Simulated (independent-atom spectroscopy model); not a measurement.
## Angle-resolved photoemission from 0.47 nm Hf on SiO₂

Model calculation of the angle-resolved photoelectron peak ratio of a uniform film on a substrate, with effective attenuation lengths from TPP-2M inelastic mean free paths (nominal band gaps) corrected for elastic scattering by the single-scattering albedo, Dirac-Hartree-Slater cross sections, magic-angle geometry in the dipole approximation. Angles are from the surface normal. Film Hf (12.37 g/cm³) on SiO₂ (2.2 g/cm³), photon energy 1486.7 eV, peaks Hf 4d5/2 (film) and O 1s (substrate).

Attenuation lengths: 1.88 nm for the film peak in the film, 1.50 nm for the substrate peak in the film and 2.59 nm in the substrate.

The ratio is R = R∞·[1 − exp(−d/(L_f cos θ))]/exp(−d/(L_s cos θ)), with L_f and L_s the first two lengths and R∞ = 2.088 the ratio of the bulk signals, which holds the third.

```tsv
emission angle (°)	film/substrate ratio
0	0.631
10	0.642
20	0.679
30	0.750
40	0.874
45	0.967
50	1.09
55	1.27
```
